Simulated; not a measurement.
# Relaxation of CoIr

The calculation used DFT PBEsol, scalar-relativistic, plane waves, PAW. (420 eV cutoff, 8×8×8 k-mesh, Gaussian smearing of 0.10 eV, collinear spin)

What was changed: 4 of 8 Ir sites taken by Co, cell and atoms relaxed.

Spin-orbit coupling is left out, which matters for the bands and energies of heavy elements.

Command:

```bash
dft run input.yaml --threads 1 --pin off --max-ram 2560MiB --backend cpu --events-out ev --progress --plain --runs-dir out
```

Input:

```yaml
crystal:
  lattice:
    - [0.0, 3.6490491931, -3.6490491931]
    - [3.6490491931, 3.6490491931, 0.0]
    - [3.6490491931, 0.0, -3.6490491931]
  atoms:
    - { symbol: Ir, position: [0.5, 0.0, 0.5] }
    - { symbol: Ir, position: [0.5, 0.5, 0.5] }
    - { symbol: Co, position: [0.0, 0.0, 0.5], spin: 1.85 }
    - { symbol: Ir, position: [0.0, 0.5, 0.5] }
    - { symbol: Ir, position: [0.5, 0.0, 0.0] }
    - { symbol: Co, position: [0.5, 0.5, 0.0], spin: 1.85 }
    - { symbol: Co, position: [0.0, 0.0, 0.0], spin: 1.85 }
    - { symbol: Co, position: [0.0, 0.5, 0.0], spin: 1.85 }
basis:
  ecutwfc: 420
kpoints:
  mp_grid: { grid: [8, 8, 8] }
hamiltonian:
  xc: pbesol
scf:
  occupations: { method: gaussian, width: 0.1 }
output:
  forces: true
  stress: true
  eigenvalues: true
  populations: true
magnetization:
  spin_polarized: true
relax:
  adjacent_minimum: "off"
  f_tol: 0.015
  max_steps: 60
  cell: { stress_tol: 0.15 }
```

F is the free energy. Steps run on the plane waves of an earlier cell, but the last one, and at times one on the way, on a freshly chosen basis, so a repeated geometry can differ a little in energy.

Steps:

```tsv
step	F − F(1) (eV)	largest force component (eV/Å)	V (Å³/atom)	P (GPa)
1	0.0000	0.000	12.147	4.98
2	-0.0392	0.000	12.392	-1.38
3	-0.0417	0.000	12.340	-0.10
4	-0.0430	0.000	12.340	-0.09
```

Relaxed structure:

```yaml
crystal:
  lattice:
    - [0.02560, 3.65643, -3.69214]
    - [3.68203, 3.68203, 0.00000]
    - [3.65643, 0.02560, -3.69214]
  atoms:
    - { symbol: Ir, position: [0.50000, 0.00000, 0.50000] }
    - { symbol: Ir, position: [0.50000, 0.50000, 0.50000] }
    - { symbol: Co, position: [0.00000, 0.00000, 0.50000] }
    - { symbol: Ir, position: [0.00000, 0.50000, 0.50000] }
    - { symbol: Ir, position: [0.50000, 0.00000, 0.00000] }
    - { symbol: Co, position: [0.50000, 0.50000, 0.00000] }
    - { symbol: Co, position: [0.00000, 0.00000, 0.00000] }
    - { symbol: Co, position: [0.00000, 0.50000, 0.00000] }
```

It takes space group Imma (No. 74, orthorhombic). The conventional cell has a = 5.207 Å, b = 7.384 Å, c = 5.135 Å, α = 90.00°, β = 90.00°, γ = 90.00°. Ir (site symmetry 2/m) has 6 Co at 2.57 to 2.60 Å and 6 Ir at 2.60 Å as nearest neighbours. Co (site symmetry 2/m) is surrounded by 8 Ir at 2.57 to 2.60 Å and 4 Co at 2.60 Å. Around Ir (site symmetry 2/m) lie 8 Co at 2.57 to 2.60 Å and 4 Ir at 2.60 Å. Co (site symmetry 2/m) has 6 Ir at 2.57 to 2.60 Å and 6 Co at 2.60 Å as nearest neighbours.

The run converged. It took 9.9 min on 1 thread of Arm Neoverse V2, with other jobs on the host, peak memory 1.3 GiB.